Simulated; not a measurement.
Nb₂O₅:
```
CELL_PARAMETERS angstrom
      6.43444     1.91018     0.00000
     -6.43444     1.91018     0.00000
     -0.04558     0.00000     3.95773
ATOMIC_POSITIONS crystal
  Nb 0.85338 0.14662 0.93767
  Nb 0.14662 0.85338 0.06233
  O  0.85114 0.14886 0.48676
  O  0.14886 0.85114 0.51324
  O  0.00000 0.00000 0.00000
  O  0.68485 0.31515 0.00376
  O  0.31515 0.68485 0.99624
```

Relaxed with PBEsol.

**Question.** Give the optical modes at the zone centre with their infrared activity from DFPT, PBEsol in a plane-wave PAW code.

**Answer.** Transverse frequencies, without the LO–TO term; a row sums one degenerate level.

```csv
ω (cm⁻¹),degeneracy,IR ((D/Å)²/amu),activity,symmetry
119,1,0.00,IR-inactive,Ag
134,1,0.00,IR-inactive,Bg
143,1,3.23,IR,Au
202,1,26.96,IR,Bu
210,1,0.00,IR-inactive,Bg
215,1,29.58,IR,Au
225,1,0.00,IR-inactive,Ag
285,1,0.00,IR-inactive,Ag
294,1,3.00,IR,Bu
305,1,22.84,IR,Bu
349,1,0.00,IR-inactive,Ag
364,1,40.47,IR,Bu
484,1,0.00,IR-inactive,Ag
485,1,77.67,IR,Au
632,1,0.00,IR-inactive,Bg
681,1,103.10,IR,Bu
695,1,0.00,IR-inactive,Ag
812,1,42.53,IR,Bu
```

**Question.** How high does the top mode go among those that the LO–TO term moves?

**Answer.** 971 cm⁻¹ for q along x, 815 cm⁻¹ for q along y, 961 cm⁻¹ for q along z.

Space group C2/m. The first step of the workflow began from a Materials Project structure, measured or hypothetical; the Crystallography Open Database copy checked does not list it. COD files the formula under space group No. 3, 15, 139, so this cell is another polymorph or a model. Its standing as an ambient phase is unchecked. The cell was relaxed with PBEsol under the symmetry of its start; of distortions, only those at the zone centre were tested. The run is not spin-polarised.

Potentials: the later of the program's two PAW sets.
